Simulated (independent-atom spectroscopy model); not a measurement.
# Photoelectron survey of BN

Material: BN, density 2.1 g/cm³ (nominal value). Peak areas are calculated for a homogeneous solid (computed cross sections, dipole angular factors, TPP-2M paths, tabulated binding energies of the elements, no chemical shifts). The TPP-2M gap parameter is 6 eV. At this photon energy non-dipole terms are ignored and TPP-2M is extrapolated. Listed are full shells bound by more than 14 eV, with kinetic energy above 150 eV and area above 1 % of the strongest (a doublet is listed only if both partners pass the cuts on binding and kinetic energy, and then whole if its stronger partner passes 1 %); Auger lines and the 2s levels of N, O and F are left out, and shallow levels are bands in real solids.

Conditions: photon energy 5414.7 eV, 54.7° between source and analyser.

| binding energy (eV) | assignment | relative intensity |
| --- | --- | --- |
| 188.0 | B 1s | 24.1 |
| 401.6 | N 1s | 100.0 |
